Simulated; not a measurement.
ScIn₃ and its competing phases

All numbers below come from an electronic-structure code, DFT PBE, scalar-relativistic, plane waves, PAW. Settings: cutoff 420 eV, Γ-centred meshes spaced at most about 0.3 Å⁻¹, and about 0.25 Å⁻¹ or finer for metals (2π included), Gaussian smearing. Spin is collinear in cells that carry moments; the others ran without spin or lost their moments.

Energies over the elements count from the elements' standard structures at the same level, with no fitted energy shifts.

All energies are static (0 K, no zero-point motion). Another magnetic order may lie lower.

The competitors are the elements and 5 reference phases of this chemical system (from databases or known types: Sc2In, Sc3In, ScIn, ScIn2, ScIn3), relaxed at the same level; other known phases may be missing.

The candidate was reached from: random cell.

```
Sc In
1.0
     6.20692    0.00000    0.00000
    -3.10346    5.37535    0.00000
     0.00000    0.00000    3.19535
Sc In
1 3
Direct
  0.00000 0.00000 0.50000
  0.50000 0.00000 0.50000
  0.00000 0.50000 0.50000
  0.50000 0.50000 0.50000
```

Problem. Where does it stand against these competitors?

Solution. Not the lowest form: another structure of the same formula lies lower. Its formation energy is 0.007 eV/atom. The lowest competing phase at this composition is this:

```csv
phase,space group,source,share of atoms,ΔE_f (eV/atom)
ScIn3,Pm-3m (No. 221),Materials Project,1.0000,-0.307
```

The candidate lies 0.31 eV/atom above this phase. The candidate matches no cell in the subsets of the Crystallography Open Database and the Materials Project at hand. The margin is far too high for a likely synthesis. It carries parallel moments up to 0.4 μB.
